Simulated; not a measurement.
A starting guess for CdGaNO:

```yaml
crystal:
  lattice:
    - [3.45719, 0.00000, 0.00000]
    - [-1.72860, 2.99401, 0.00000]
    - [0.00000, 0.00000, 5.62100]
  atoms:
    - { symbol: Ga, position: [0.33333, 0.66667, 0.50716] }
    - { symbol: Cd, position: [0.66667, 0.33333, 0.99731] }
    - { symbol: O, position: [0.33333, 0.66667, 0.10860] }
    - { symbol: N, position: [0.66667, 0.33333, 0.63692] }
```

What pressure and largest force component does r²SCAN in a plane-wave PAW code find here?

-2.3 GPa and 4.85 eV/Å.

Cell and atoms are relaxed under the start's symmetry. What changes?

The volume shrinks by 8.4 % and the energy changes by -370 meV/atom; space group P3m1. Structure at the end of this first relaxation, on a coarse k-mesh:
```yaml
crystal:
  lattice:
    - [3.28661, 0.00000, 0.00000]
    - [-1.64331, 2.84629, 0.00000]
    - [0.00000, 0.00000, 5.69996]
  atoms:
    - { symbol: Ga, position: [0.33333, 0.66667, 0.50130] }
    - { symbol: Cd, position: [0.66667, 0.33333, 0.98039] }
    - { symbol: O, position: [0.33333, 0.66667, 0.17215] }
    - { symbol: N, position: [0.66667, 0.33333, 0.59614] }
```

The start of the workflow was typed in or built on a structure type; neither database checked (COD, Materials Project) lists it. Its standing as an ambient phase is unchecked. The r²SCAN relaxation kept the symmetry of its start; whether a distortion lowers the energy is not shown.

Potentials: the earlier of the program's two PAW sets. The files were generated under PBE; for other functionals the program regenerates the frozen cores, and for LDA and PBEsol the local potential too.
